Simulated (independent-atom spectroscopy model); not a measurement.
Model calculation of the refractive index n = 1 − δ + i β from Henke atomic scattering factors, independent atoms; the tables cover 30 eV to 30 keV.

The intended calculation: Mg₁₄SnSb, density 2.627 g/cm³, photon energy 6930.3 eV.

Problem. The run returned δ = 1.061e-02 and β = 6.933e-04. What was wrong with the input?

Solution. The density was typed in kg/m³, 1000 times too large, and δ and β scale with it. The sound input gives δ = 1.061e-05 and β = 6.933e-07. The typed input was:

```yaml
formula: Mg14SnSb
density: 2627   # g/cm3
photon_energy: 6930.3   # eV
```
